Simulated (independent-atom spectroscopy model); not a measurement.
Calculated thin-foil intensities (RBEB ionisation, xraylib yields and rates) for an ideal detector. Only a fixed set of main lines is modelled (Kα, Kβ; from Sc Lℓ, Lη, Lα, Lβ1-4,6,15, Lγ1-3; from Gd Mα and Mβ, which are rough), and Siegbahn partners within 80 eV are merged at their weighted mean. Lines under 0.5 % are left out. Conditions: 100 keV beam, spectrum up to 20 keV.

Q: Which composition gives this spectrum?

```tsv
energy (keV)	relative intensity
1.037	4.9
1.068	1.9
1.188	100.0
1.219	42.3
1.291	5.5
1.979	66.3
2.052	25.7
5.843	12.2
6.438	0.80
6.457	5.3
6.571	1.2
6.844	2.0
7.484	0.92
8.041	1.7
9.167	35.8
9.876	71.3
10.510	2.2
10.708	13.2
10.868	2.6
10.919	6.5
10.980	10.2
12.513	2.5
12.841	0.56
12.924	0.71
```

In this model the signal per atom, relative to the largest, is 0.646 for the peak at 1.188, 1.00 for the peak at 1.979, 0.550 for the peak at 5.843.

A. EuGe₂Ir₂
B. EuGe₃Ir
C. Eu₃Ge₄Ir₄
D. EuGe₇Ir₃

A: D. Assignments: 1.037 Ge Lℓ, 1.068 Ge Lη, 1.188 Ge Lα1,2, 1.219 Ge Lβ1, 1.291 Ge Lβ3,4, 1.979 Ir Mα1,2, 2.052 Ir Mβ, 5.843 Eu Lα1,2, 6.438 Eu Lβ4, 6.457 Eu Lβ1, 6.571 Eu Lβ3, 6.844 Eu Lβ2,15, 7.484 Eu Lγ1, 8.041 Ir Lℓ, 9.167 Ir Lα1,2, 9.876 Ge Kα1,2, 10.510 Ir Lβ4, 10.708 Ir Lβ1, 10.868 Ir Lβ3, 10.919 Ir Lβ2,15, 10.980 Ge Kβ1,3, 12.513 Ir Lγ1, 12.841 Ir Lγ2, 12.924 Ir Lγ3. Intensity over signal per atom gives Ge 100.0/0.646 ≈ 150, Ir 66.3/1.00 ≈ 66, Eu 12.2/0.550 ≈ 22, in the ratio 7 : 3 : 1.
